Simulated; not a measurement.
TiZnO₃:
```yaml
crystal:
  lattice:
    - [2.53030, 1.46087, 4.60779]
    - [-2.53030, 1.46087, 4.60779]
    - [0.00000, -2.92174, 4.60779]
  atoms:
    - { symbol: Ti, position: [0.85402, 0.85402, 0.85402] }
    - { symbol: Ti, position: [0.14598, 0.14598, 0.14598] }
    - { symbol: Zn, position: [0.63935, 0.63935, 0.63935] }
    - { symbol: Zn, position: [0.36065, 0.36065, 0.36065] }
    - { symbol: O, position: [0.22552, 0.56246, 0.94949] }
    - { symbol: O, position: [0.77448, 0.43754, 0.05051] }
    - { symbol: O, position: [0.56246, 0.94949, 0.22552] }
    - { symbol: O, position: [0.43754, 0.05051, 0.77448] }
    - { symbol: O, position: [0.94949, 0.22552, 0.56246] }
    - { symbol: O, position: [0.05051, 0.77448, 0.43754] }
```

Relaxed with PBEsol.

**Question.** Give charges and volumes of the independent atoms from Bader basins, DFT-PBEsol with PAW potentials.

**Answer.** 

```
atom  Bader charge (e)  Bader volume (Å³)
----  ----------------  -----------------
Ti1              +2.20                7.1
Zn3              +1.33                9.1
O5               -1.18               11.6
```

Space group R-3. The workflow started from a Materials Project entry (that database holds measured and hypothetical structures alike); the Crystallography Open Database copy checked does not list it. Whether it is the stable phase at ambient conditions was not checked. The PBEsol relaxation kept the symmetry of its start; its stability against distortions is not shown here. The run is not spin-polarised.

Potentials: the later of the program's two PAW sets.
